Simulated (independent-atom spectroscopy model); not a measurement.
## Angle-resolved photoemission from 4.3 nm CeO₂ on Si

Model calculation of the angle-resolved photoelectron peak ratio of a uniform film on a substrate, with effective attenuation lengths from TPP-2M inelastic mean free paths (nominal band gaps) corrected for elastic scattering by the single-scattering albedo, Dirac-Hartree-Slater cross sections, magic-angle geometry in the dipole approximation. Angles are from the surface normal. Film CeO₂ (6.79 g/cm³) on Si (2.33 g/cm³), photon energy 1486.7 eV, peaks Ce 3d5/2 (film) and Si 2s (substrate).

Attenuation lengths: 0.975 nm for the film peak in the film, 1.85 nm for the substrate peak in the film and 2.75 nm in the substrate.

The ratio is R = R∞·[1 − exp(−d/(L_f cos θ))]/exp(−d/(L_s cos θ)), with L_f and L_s the first two lengths and R∞ = 5.250 the ratio of the bulk signals, which holds the third.

```tsv
emission angle (°)	film/substrate ratio
0	52.7
10	54.7
20	61.3
30	75.9
40	108
45	139
50	193
55	299
```
